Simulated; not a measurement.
The cell whose phonons are given is a generated cell of Be: the first start was made by placing the elements on the sites of a structure type, and the end was not matched to a known phase here, so it may be hypothetical. Known forms of Be include space group No. 194.

Phonons of a relaxed structure of Be by density-functional perturbation theory (low response-accuracy setting, no LO–TO term) at Γ and zone-boundary points with q components 0 or ½ of the primitive reciprocal vectors. Calculation: PBE (plane waves to 420 eV, PAW, scalar-relativistic). Γ-centred k-mesh 22×22×14, Fermi–Dirac smearing 0.05 eV. The values are rounded to 5 cm⁻¹; in metals and narrow-gap cells they move by 10 % and more with mesh and smearing.

```
Be
1.0
    1.10366    -4.14933     0.00000
    1.10366     4.14933     0.00000
    0.00000     0.00000     3.50340
Be
4
Direct
  0.43443   0.56557   0.25000
  0.83061   0.16939   0.75000
  0.16939   0.83061   0.25000
  0.56557   0.43443   0.75000
```

Space group Cmcm (No. 63).

| q | wavenumbers (cm⁻¹; i marks imaginary) |
|---|---|
| Γ | 0 (×3), 30, 350, 405, 440, 455, 505, 645, 660, 725 |
| S (½, 0, 0) | 315 (×2), 420 (×2), 435, 525, 580, 605, 620, 645 (×2), 695 |
| Y (½, ½, 0) | 205i, 110, 170, 335, 355, 465 (×2), 500, 505, 530, 580, 720 |
| Z (0, 0, ½) | 230 (×2), 310 (×2), 350 (×2), 430 (×2), 525 (×2), 705 (×2) |

What do these wavenumbers say about the structure?

It is dynamically unstable: one imaginary mode at Y (½, ½, 0) (205i cm⁻¹).

The calculation was run without spin polarisation.
